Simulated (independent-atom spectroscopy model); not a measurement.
## Data sheet for LiInF₄ from an independent-atom model

Density 4.76 g/cm³ (from a DFT-relaxed cell); formula mass 198 g/mol; mass fractions Li 3.5 %, In 58.1 %, F 38.4 %.

**Photon attenuation.** Computed as the mass-weighted sum of elemental attenuation coefficients from the Elam tables.

```
hν (keV)  μ/ρ (cm²/g)  half-value layer (mm)  photo (%)  coherent (%)  incoherent (%)
    2.55        679.9                0.00214       99.4           0.6             0.0
   8.048        142.7                 0.0102       98.5           1.4             0.1
    8.16        137.5                 0.0106       98.5           1.5             0.1
   17.48        17.68                 0.0823       94.4           5.0             0.6
    23.1        8.344                  0.175       91.3           7.3             1.4
      50        6.073                  0.240       94.7           3.2             2.1
   59.54        3.818                  0.381       92.8           3.8             3.4
     150       0.3951                   3.69       63.9           7.2            28.9
     200       0.2328                   6.26       47.3           7.2            45.5
     356       0.1152                   12.6       19.0           4.9            76.1
```

**X-ray fluorescence.** Calculated with the Sherman equation for a thick sample under monochromatic light: primary fluorescence only, ideal detector. Only a fixed set of main lines is modelled (Kα, Kβ; from Sc Lℓ, Lη, Lα, Lβ1-4,6,15, Lγ1-3; from Gd Mα and Mβ, which are rough), and Siegbahn partners within 80 eV are merged at their weighted mean. Lines under 1 keV or 0.3 % are left out.

Conditions: 17.479 keV photons, incidence 60°, take-off 40° from the surface.

```csv
energy (keV),assignment,relative intensity,depth (μm)
2.905,In Lℓ,2.7,2.7
3.112,In Lη,1.0,3.2
3.286,"In Lα1,2",100.0,3.7
3.487,In Lβ1,47.5,4.3
3.559,"In Lβ3,4",26.2,4.5
3.608,In Lβ6,0.94,4.7
3.714,"In Lβ2,15",14.9,5.0
3.922,In Lγ1,2.8,2.2
4.160,"In Lγ2,3",2.1,1.9
```

The depth is the 1/e sampling depth of each line in this geometry.

**Photoelectron survey.** Peak areas are calculated for a homogeneous solid (computed cross sections, dipole angular factors, TPP-2M paths, tabulated binding energies of the elements, no chemical shifts). The TPP-2M gap parameter is set to 0, which shortens the paths if the solid is an insulator. At this photon energy non-dipole terms are ignored and TPP-2M is extrapolated. Listed are full shells bound by more than 14 eV, with kinetic energy above 150 eV and area above 1 % of the strongest (a doublet is listed only if both partners pass the cuts on binding and kinetic energy, and then whole if its stronger partner passes 1 %); Auger lines and the 2s levels of N, O and F are left out, and shallow levels are bands in real solids.

Conditions: photon energy 5414.7 eV, 45° between source and analyser.

```
binding energy (eV)  assignment  relative intensity
               16.9    In 4d5/2                 1.8
               17.7    In 4d3/2                 1.3
               73.5       In 4p                 9.6
              122.9       In 4s                 4.1
              443.9    In 3d5/2                13.6
              451.4    In 3d3/2                 9.6
              665.3    In 3p3/2                32.4
              685.4        F 1s                24.8
              703.2    In 3p1/2                18.0
              827.2       In 3s                17.7
             3730.0    In 2p3/2               100.0
             3938.0    In 2p1/2                50.8
             4238.0       In 2s                27.5
```

**Electron mean free paths.** Calculated: TPP-2M for λ, Dirac partial waves of free atoms for elastic scattering, and the effective attenuation length L = λ(1 − 0.738 ω), ω being the single-scattering albedo. The TPP-2M gap parameter is set to 0, which shortens the paths if the solid is an insulator. Both formulas are extrapolated above 2 keV.

TPP-2M valence count per formula unit: 32; free-electron plasmon energy 25.3 eV.

```
energy (eV)  inelastic λ (nm)  elastic (nm)  transport (nm)  albedo  attenuation length (nm)
        100             0.520         0.382           0.693   0.429                    0.355
        500              1.19         0.921            3.51   0.253                    0.970
        884              1.80          1.30            6.98   0.205                     1.53
       1000              1.97          1.41            8.14   0.195                     1.69
       1400              2.56          1.74            12.7   0.167                     2.24
       2000              3.39          2.19            20.8   0.140                     3.04
       2010              3.40          2.20            21.0   0.140                     3.05
      10000              12.8          6.75             235   0.052                     12.4
```
